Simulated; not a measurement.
## CdHg₂Te₃ and its competing phases

The calculation used DFT PBE, scalar-relativistic, plane waves, PAW. All cells share a 420 eV cutoff and Γ-centred k meshes spaced at most about 0.3 Å⁻¹ (about 0.25 or finer for metals, 2π included). No spin polarisation.

Energies over the elements count from the elements' standard structures at the same level, with no fitted energy shifts. The references include crystalline Hg.

These are static total energies at zero pressure. Spin–orbit coupling, which can matter for Hg and Te, is left out. The reference form of Te is held partly by dispersion forces, which this level lacks.

The competitors are the elements and 8 reference phases of this chemical system (from databases or known types: Cd2Hg, Cd3Hg, CdHg, CdHg2, CdHg3, CdHgTe2, CdTe, HgTe), relaxed at the same level; other known phases may be missing.

The candidate was reached from: Cd and Hg ordered on rock salt sites.

```cif
data_structure
_symmetry_space_group_name_H-M 'P 1'
_symmetry_Int_Tables_number 1
_cell_length_a 9.7565
_cell_length_b 9.7565
_cell_length_c 9.7565
_cell_angle_alpha 154.364
_cell_angle_beta 154.364
_cell_angle_gamma 36.570
_cell_volume 173.61
loop_
_atom_site_label
_atom_site_type_symbol
_atom_site_fract_x
_atom_site_fract_y
_atom_site_fract_z
_atom_site_occupancy
Cd1 Cd 0.50000 0.50000 0.00000 1
Hg1 Hg 0.83398 0.83398 0.00000 1
Hg2 Hg 0.16602 0.16602 0.00000 1
Te1 Te 0.66420 0.66420 0.00000 1
Te2 Te 0.00000 0.00000 0.00000 1
Te3 Te 0.33580 0.33580 0.00000 1
```

Q: Is it stable, and against what?

A: Not stable. Its formation energy is -0.109 eV/atom. The lowest competing mixture at this composition is this:

| phase | space group | source | share of atoms | ΔE_f (eV/atom) |
| --- | --- | --- | --- | --- |
| CdTe | F-43m (No. 216) | COD | 0.3333 | -0.464 |
| HgTe | F-43m (No. 216) | Materials Project | 0.6667 | -0.175 |

The mixture lies at -0.271 eV/atom, and the candidate lies 162 meV/atom above it (163 meV/atom from unrounded values). The candidate matches no cell in the subsets of the Crystallography Open Database and the Materials Project at hand. It is metastable at best. Whether it is a true minimum wasn't tested by phonons.
